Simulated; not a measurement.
La₂SeO₂ (space group P-3m1)

```
La2SeO2
1.0
    4.09304     0.00000     0.00000
   -2.04652     3.54468     0.00000
    0.00000     0.00000     7.17145
La Se O
2 1 2
Direct
  0.66667   0.33333   0.71153
  0.33333   0.66667   0.28847
  0.00000   0.00000   0.00000
  0.66667   0.33333   0.37636
  0.33333   0.66667   0.62364
```

The slice is a (1 -1 0 0) plane (indices of the conventional cell) through the point (0.667, 0.333, 0.376) (fractional), spanned by u = [110] and v = [001] in vectors of this cell: u (4.09 Å) and v (7.17 Å, at 90° to u). It covers one period; positions are fractions (u, v).

All values below come from r2SCAN (plane waves to 500 eV, PAW, scalar-relativistic). k mesh 9×9×5. Inside the PAW spheres the values are not all-electron values, and peaks at nuclei hang on which shells count as valence. La2SeO2 is run without spin polarisation. La2SeO2 was relaxed with its symmetry unable to fall.

Three fields on this plane, each scaled to ten steps between its own extremes (0 low, 9 high; the total valence density on a logarithmic scale, the potential cut 8 eV below its top; x marks points blanked near nuclei; v = 0 in the bottom row):

Map A
```
|xxxx6677766xxx|
|xxx766787667xx|
|xx75567876557x|
|54433567653344|
|22123456543212|
|00123566653210|
|00124567654210|
|00135677765310|
|01235678765321|
|11235677765321|
|44344566654434|
|87654455544567|
|xx97544444579x|
|xxx964333469xx|
|xxxx8433348xxx|
|xxxx8544458xxx|
|xxxx8555558xxx|
|xxx965555569xx|
|xx97445554479x|
|98653334333568|
|xx75322222357x|
|xxx742222247xx|
|xxxx5333335xxx|
|xxxx6556556xxx|
```

Map B
```
|xxxx1157511xxx|
|xxx402686204xx|
|xx61025652016x|
|54100123210014|
|00000011100000|
|00001233321000|
|00025778775200|
|00147999997410|
|00148999998410|
|00037999997300|
|00014799974100|
|76311467641136|
|xx95002320059x|
|xxx930000039xx|
|xxxx5000005xxx|
|xxxx6012106xxx|
|xxxx4024204xxx|
|xxx821464128xx|
|xx73014641037x|
|32100034300012|
|xx41000100014x|
|xxx610000016xx|
|xxxx2000002xxx|
|xxxx2024202xxx|
```

Map C
```
|xxxx3000003xxx|
|xxx520000025xx|
|xx86200000268x|
|99864100014689|
|99875321235789|
|99987544457899|
|99988655568899|
|99998654568999|
|88888654568888|
|66777755577776|
|22456776776542|
|00025677765200|
|xx00157875100x|
|xxx003676300xx|
|xxxx0267620xxx|
|xxxx0267620xxx|
|xxxx0267620xxx|
|xxx004787400xx|
|xx00267876200x|
|00025778775200|
|xx56777777765x|
|xxx776555677xx|
|xxxx6421246xxx|
|xxxx5100015xxx|
```

**Question.** Assign the maps to these fields: electron localisation function (ELF); valence electron density; electrostatic potential energy of an electron, from the cell's mean.

**Answer.** A is the valence electron density; B is the electron localisation function (ELF); C is the electrostatic potential energy of an electron, from the cell's mean.
